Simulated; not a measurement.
Ta2Si (I4/mcm), relaxed with LDA (plane waves, PAW): a = b = 6.0910 Å, c = 5.0109 Å, α = β = γ = 90.00°.

```
Property              Result
--------------------  ------
ΔH_f (eV/atom)         -0.58
B₀ by P(V) fit (GPa)     235
```

Problem. The same phase is relaxed and computed with r²SCAN in the same code. What are the cell and these values now?

Solution. a = b = 6.1677 Å, c = 5.0499 Å, α = β = γ = 90.00°.

* **ΔH_f (eV/atom)**: -0.61
* **B₀ by P(V) fit (GPa)**: 228

Standing as an ambient phase not checked: Ta2Si, I4/mcm (Ta on 8h, Si on 4a). All cells were relaxed under the symmetry of their starts (and spin orders); stability against distortions was not tested throughout. Rows with no word on spin ran without spin polarisation. Scalar-relativistic: spin–orbit coupling is off unless named, which matters more the heavier the elements.

Potentials: the later of the program's two PAW sets.

The program is a plane-wave DFT code.

Formation energies count from the lowest solids of the elements computed at the same level, not from gases.
